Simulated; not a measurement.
MgO (rock salt, Fm-3m) at seven volumes, DFT-PBE with PAW potentials, scaled uniformly. One row is withheld.

```
V (Å³/atom)  P (GPa)  gap on the k-mesh (eV)
-----------  -------  ----------------------
8.755          17.08                    5.40
9.044          10.48                    5.06
9.332           4.84                    4.75
9.621           0.01                    4.46
9.909          -4.14                    4.19
10.198         -7.70                    3.94
10.487             ?                       ?
```

Q: Fit the shown pressures and predict the withheld one.

A: P = (3/2)B₀(x^(7/2) − x^(5/2))[1 + (3/4)(B′ − 4)(x − 1)] with x = (V₀/V)^(2/3). Least squares on the six rows gives V₀ = 9.621 Å³/atom, B₀ = 149 GPa, B′ = 4.11. At V = 10.487, x = 0.9442 and P = -10.76 GPa. The run itself gave -10.76 GPa.

Q: Do the same for the gap.

A: A parabola in y = ln(V/V₀) gives E_g = 4.46 + (-9.3)y + (7)y² eV; at y = 0.0862 that is 3.71 eV. The run gave 3.70 eV.

The PBE relaxation kept the symmetry of its start.

Potentials: the later of the program's two PAW sets.
